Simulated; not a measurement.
An input:

Input:
```yaml
crystal:
  lattice:
    - [-1.575, 1.575, 1.575]
    - [1.575, -1.575, 1.575]
    - [1.575, 1.575, -1.575]
  atoms:
    - { symbol: Mo, position: [0.0, 0.0, 0.0] }
kpoints:
  mp_grid: { grid: [15, 15, 15] }
hamiltonian:
  xc: r2scan
  pseudopotentials: { kind: paw }
scf:
  occupations: { method: gaussian, width: 0.1 }
relax:
  f_tol: 0.02
  max_steps: 150
  cell: {}
output: { eigenvalues: true }
```

### Question
How many symmetry operations and irreducible k-points will the run report?

### Answer
48 operations, 120 of 3375 k-points.

### Question
With a cutoff of 500 eV, how many plane waves at Γ?

### Answer
381.

It took roughly 13 core-seconds on shared server cores.

Space group Im-3m (bcc (W type)). The cell was relaxed with r²SCAN under the symmetry of its start. No spin polarisation was allowed.

Potentials: the later of the program's two PAW sets.

The program is a plane-wave DFT code.
